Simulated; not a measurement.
BeO (P6_3mc), relaxed with PBE (plane waves, PAW): a = 2.7085 Å, b = 2.7085 Å, c = 8.8230 Å, α = 90.00°, β = 90.00°, γ = 120.00°.

| Quantity | Result |
|---|---|
| gap (eV) | 7.42 |
| ΔH_f (eV/atom) | -2.72 |
| B₀ by P(V) fit (GPa) | 209 |
| K_Hill (GPa) | 209 |
| G_Hill (GPa) | 153 |
| ε∞ | 3.11 |
| ε0 | 7.30 |
| highest Γ mode, no LO–TO term (cm⁻¹) | 998 |
| electron conductivity mass (mₑ) | 0.57 |
| Θ_D (K) | 1240 |

The same phase is relaxed and computed with r²SCAN in the same code. What are the cell and these values now?

a = b = 2.687 Å, c = 8.753 Å, α = β = 90.00°, γ = 120.00°.

gap (eV): 8.53
ΔH_f (eV/atom): -2.95
B₀ by P(V) fit (GPa): 225
K_Hill (GPa): 225
G_Hill (GPa): 167
ε∞: 2.95
ε0: 6.90
highest Γ mode, no LO–TO term (cm⁻¹): 1041
electron conductivity mass (mₑ): 0.57
Θ_D (K): 1280

Not the usual ambient phase: BeO, P6_3mc (Be on 2a, Be on 2b, O on 2a, O on 2b). All cells were relaxed under the symmetry of their starts (and spin orders); stability against distortions was not tested throughout.

Potentials: the later of the program's two PAW sets.

The program is a plane-wave DFT code.

Formation energies count from the lowest solids of the elements computed at the same level, not from gases.
